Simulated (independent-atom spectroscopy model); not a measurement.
**Electron backscattering and penetration of CeVO₄**

Material: CeVO₄, density 4.828 g/cm³ (from a cell in the Crystallography Open Database). Simulated by single-scattering Monte Carlo in a thick homogeneous target (6000 tracks per energy, so values carry statistical noise): Dirac partial-wave elastic cross sections of free atoms and continuous slowing down by the Joy-Luo formula, without straggling or secondary electrons. Tracks are followed down to 3 % of the beam energy or 100 eV, whichever is larger.

Beam tilt 30° from the normal.

```
beam (keV)  backscatter coefficient  mean exit energy / beam energy  depth holding 99 % of tracks (nm)  median deposition depth (nm)  radius holding 90 % of exits (nm)
         5                     0.34                            0.70                                200                            59                                110
        10                     0.35                            0.71                                600                           180                                350
        20                     0.38                            0.71                               1900                           550                               1100
```

Run: 1.3 s of CPU time on 1 thread of Intel(R) Xeon(R) Processor @ 2.60GHz (shared host), peak memory 0.87 GiB.
